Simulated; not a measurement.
Al2Au:
Space group Fm-3m (No. 225); a = 6.010 Å, b = 6.010 Å, c = 6.010 Å, α = 90.00°, β = 90.00°, γ = 90.00°

```json
[
 {"atom": "Au", "site": "4a", "symmetry": "m-3m", "x": "0.0000", "y": "0.0000", "z": "0.0000"},
 {"atom": "Al", "site": "8c", "symmetry": "-43m", "x": "0.2500", "y": "0.2500", "z": "0.2500"}
]
```
(The calculation used a cell of 3 atoms; values per cell refer to that cell.)

Relaxed with r²SCAN.

Task: Decompose the optical modes at the zone centre into irreducible representations, and say which are infrared and Raman allowed.

Result: Point group m-3m: Γ_opt = T1u + T2g. Infrared: T1u. Raman: T2g.

Task: Assign frequencies (DFPT, r²SCAN (plane waves, PAW)).

Result: T1u 231, T2g 262 cm⁻¹.

Symmetry was held in the r²SCAN relaxation; of distortions, only those at the zone centre were tested. As this level gives no gap, phonon frequencies hold no LO–TO term and depend on the k-mesh and smearing (Fermi–Dirac, 0.1 eV here). Scalar-relativistic: spin–orbit coupling is off unless named, which matters more the heavier the elements.

Potentials: the later of the program's two PAW sets.
